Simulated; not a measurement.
**Direct-conversion detector crystals for hard X-rays**

A comparison from first-principles data. A room-temperature photon detector needs heavy atoms to stop the photon, a gap wide enough for low dark current and narrow enough for many carriers.

The yardstick is CdTe. Photon energy 122 keV. Assumed: pair-creation energy 2.8 E_g + 0.6 eV (Klein's empirical rule), Fano factor 0.1, photoelectric stopping ∝ Z⁴ per atom, which holds roughly here since the photon lies above the K edge of every element up to Bi. The spin–orbit shift found at the semilocal level is added to the hybrid gap.

Data:

Levels of theory: HSE06 gap: HSE06 on the r²SCAN cell, no spin–orbit coupling; spin–orbit shift: r²SCAN, with minus without spin–orbit coupling; Z_eff: fourth root of the mean Z⁴ of the formula; volume per atom: r²SCAN, relaxed cell.

Working rules: gap = HSE06 + shift; w = 2.8 E_g + 0.6 eV; pairs = photon energy/w; width = 2.355 √(F w E); stopping per length ∝ Z_eff⁴/V.

```csv
crystal,HSE06 gap (eV),spin–orbit shift (eV),Z_eff,V (Å³/atom),gap estimate (eV),pair energy (eV),pairs,Fano-limited width (eV),stopping (relative)
CdIn2O4 (spinel),2.53,−0.01,39.4,13.91,2.520,7.656,15900,720,0.97
"CdTe (zinc blende), reference",1.51,−0.26,50.1,35.25,1.250,4.100,29800,527,1.00
"KLuS2 (R-3m, hR4)",3.31,−0.05,50.3,24.69,3.260,9.728,12500,811,1.45
Lu2CdS4 (spinel),2.14,−0.04,53.3,24.16,2.100,6.480,18800,662,1.87
```

Runs started from generated or typed cells of the structure named: CdIn2O4; CdTe. Whether these are the forms stable at ambient conditions was not checked: KLuS2 (R-3m, hR4); Lu2CdS4 (spinel). Spin–orbit coupling is left out unless named.

Worked example:

Worked for Lu2CdS4 (spinel):

- E_g = 2.14 + (−0.04) = 2.100 eV
- w = 2.8 × 2.100 + 0.6 = 6.480 eV
- pairs: 122000/6.480 = 18800
- Fano-limited width: 2.355 × √(0.1 × 6.480 × 122000) = 662 eV
- relative stopping: (53.3/50.1)⁴ × 35.25/24.16 = 1.87

Result:

Ranking by relative stopping, highest first: Lu2CdS4 (spinel) (1.87 ± 0.37) ≈ KLuS2 (R-3m, hR4) (1.45 ± 0.29), CdTe (1.00 ± 0.20) ≈ CdIn2O4 (0.97 ± 0.19). The ± follows from allowances picked for this note (volume per atom 1 %, 20 % for the model), carried to first order and added in quadrature, each row's own inputs moving alone; ≈ joins neighbours closer than their two ± added in quadrature. 2 of the 3 others clearly beat the reference on this figure.

Wanted are high relative stopping and low pair energy; no other row betters these on both counts: CdTe (1.00, 4.100); Lu2CdS4 (spinel) (1.87, 6.480). The reference is on the front.

Caveats:

Only gap estimates over 1.2 eV were drawn, for low dark current. Only the photoelectric part is compared; Compton scattering adds to the stopping, most in the lighter rows, and below a K edge the order can change altogether. Trapping and ion migration, which decide whether charge is collected, are not computed. Where several phases of a formula are at hand, those over 0.1 eV/atom above the lowest were not drawn (by r²SCAN where it compared them, else by the largest value; a layered or molecular lowest phase counts only with a dispersion term); other phases could lie lower still. Values belong to the structures named, which need not be the stable ones; other polymorphs differ. The rows are a sample and no shortlist: familiar crystals first, some related and some not, whatever their agreement with measurement; tables with many equal figures were not kept. Limits of the draw: gap of 1.2 to 4 eV, Z_eff over 30, shift under 0.8 eV; no phases known only at other temperatures or pressures; no unfamiliar magnets, and cubic perovskites only if shown or known to be stable. As a rule kept out of such tables: 4f compounds, open-shell compounds run without a Hubbard term, cells found unstable in the tests at hand, cells close to a higher symmetry, and runs set to a pressure or over 12 % in volume from the crystal's fullest run.
